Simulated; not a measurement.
Bi2Te2Se:
```xyz
5
Lattice="2.1545 1.2439 10.3569 -2.1545 1.2439 10.3569 0.0000 -2.4878 10.3569" Properties=species:S:1:pos:R:3 pbc="T T T"
Bi     0.0000     0.0000    18.8628
Bi     0.0000     0.0000    12.2078
Te     0.0000     0.0000     6.7534
Te     0.0000     0.0000    24.3172
Se     0.0000     0.0000     0.0000
```

Relaxed with r²SCAN+D4. Special points in fractions of this cell's reciprocal vectors: Γ (0.000, 0.000, 0.000); T (0.500, 0.500, 0.500); H2 (0.824, 0.176, 0.500); H0 (0.500, -0.176, 0.176); L (0.500, 0.000, 0.000); S0 (0.338, -0.338, 0.000); S2 (0.662, 0.000, 0.338); F (0.500, 0.000, 0.500).

### Question
List the band energies nearest the valence-band maximum at these points for DFT-r²SCAN+D4 with PAW potentials.

### Answer
In eV from the valence-band maximum; about four levels below and three above (degenerate sets whole), none deeper than 8.9 eV; points with the same levels are listed once.

| k | below | above |
|---|---|---|
| Γ | -1.31 -1.31 -0.86 -0.86 0.00 | 0.59 1.33 1.33 |
| T | -1.19 -1.19 -1.02 -1.02 -0.53 | 0.98 1.55 1.55 |
| H2 | -2.54 -1.75 -0.98 -0.72 | 1.69 2.36 3.07 |
| L | -2.52 -1.94 -1.07 -0.62 | 1.17 1.95 3.11 |
| S0 | -2.79 -2.79 -1.68 -1.08 -0.70 | 1.69 2.64 2.75 |
| F | -1.91 -1.64 -1.39 -1.07 | 1.69 1.85 2.51 |

Space group R-3m. The workflow started from a Materials Project entry (that database holds measured and hypothetical structures alike); the Crystallography Open Database copy checked does not list it. Its standing as an ambient phase is unchecked. The cell was relaxed with r²SCAN+D4 under the symmetry of its start; whether a distortion lowers the energy is not shown. Scalar-relativistic: spin–orbit coupling is off unless named, which matters more the heavier the elements.

Potentials: the later of the program's two PAW sets.
